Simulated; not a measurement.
Consider the following.

Y2SO2:
Space group P-3m1 (No. 164); a = b = 3.805 Å, c = 6.620 Å, α = β = 90.00°, γ = 120.00°

| atom | site | symmetry | x | y | z |
|---|---|---|---|---|---|
| Y | 2d | 3m. | 0.3333 | 0.6667 | 0.2827 |
| S | 1a | -3m. | 0.0000 | 0.0000 | 0.0000 |
| O | 2d | 3m. | 0.6667 | 0.3333 | 0.3703 |

This is the PBE-relaxed structure.

Problem. All from plane-wave PAW PBE, unless another level is named. Predict the band gap.

Solution. 3.00 eV (indirect).

Problem. And the formation energy from the elements (no fitted shifts)?

Solution. -3.19 eV/atom.

Problem. What about the smallest direct gap on the standard path?

Solution. 3.35 eV.

Problem. Next, the valence-band maximum?

Solution. at A.

The workflow started from a Materials Project entry (that database holds measured and hypothetical structures alike); the Crystallography Open Database copy checked does not list it. Whether it is the stable phase at ambient conditions was not checked. Symmetry was held in the PBE relaxation; its stability against distortions is not shown here. The run is not spin-polarised. The references are the lowest solids computed at this level, not always the standard phases (solids in place of the gases). Scalar-relativistic: spin–orbit coupling is off unless named, which matters more the heavier the elements.

Potentials: the later of the program's two PAW sets.
